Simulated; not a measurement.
# Relaxing SbC

Level of theory: DFT PBE, scalar-relativistic, plane waves, PAW. Settings: 420 eV cutoff, 14×14×14 k-mesh, Gaussian smearing of 0.10 eV, no spin polarisation.

What was changed in GeSb: Ge → C on all its sites, cell and atoms relaxed.

A cell with an odd number of electrons and no spin polarisation is a metal by construction and may be lower with spin.

Input:

```yaml
crystal:
  lattice:
    - [0.0, 2.4494404749, 2.4494404749]
    - [2.4494404749, 0.0, 2.4494404749]
    - [2.4494404749, 2.4494404749, 0.0]
  atoms:
    - { symbol: C, position: [0.0, 0.0, 0.0] }
    - { symbol: Sb, position: [0.5, 0.5, 0.5] }
basis:
  ecutwfc: 420
kpoints:
  mp_grid: { grid: [14, 14, 14] }
hamiltonian:
  xc: pbe
scf:
  occupations: { method: gaussian, width: 0.1 }
output:
  forces: true
  stress: true
  eigenvalues: true
relax:
  adjacent_minimum: "off"
  f_tol: 0.01
  max_steps: 60
  cell: { stress_tol: 0.1 }
```

F is the free energy. Steps run on the plane waves of an earlier cell, but the last one, and at times one on the way, on a freshly chosen basis, so a repeated geometry can differ a little in energy.

Steps:

```tsv
step	F − F(1) (eV)	largest force component (eV/Å)	V (Å³/atom)	P (GPa)
1	0.0000	0.000	14.696	-0.30
2	-0.0002	0.000	14.638	0.22
3	-0.0001	0.000	14.662	0.00
4	-0.0001	0.000	14.662	0.00
```

Relaxed structure:

```
CELL_PARAMETERS angstrom
0.00000 2.44756 2.44756
2.44756 0.00000 2.44756
2.44756 2.44756 0.00000
ATOMIC_POSITIONS crystal
C 0.00000 0.00000 0.00000
Sb 0.50000 0.50000 0.50000
```

It takes space group Fm-3m (No. 225, cubic). The conventional cell has a = 4.895 Å, b = 4.895 Å, c = 4.895 Å, α = 90.00°, β = 90.00°, γ = 90.00°. C (site symmetry m-3m) is surrounded by 6 Sb at 2.45 Å. Around Sb (site symmetry m-3m) lie 6 C at 2.45 Å.

The run converged. The run took of the order of 9 core-seconds.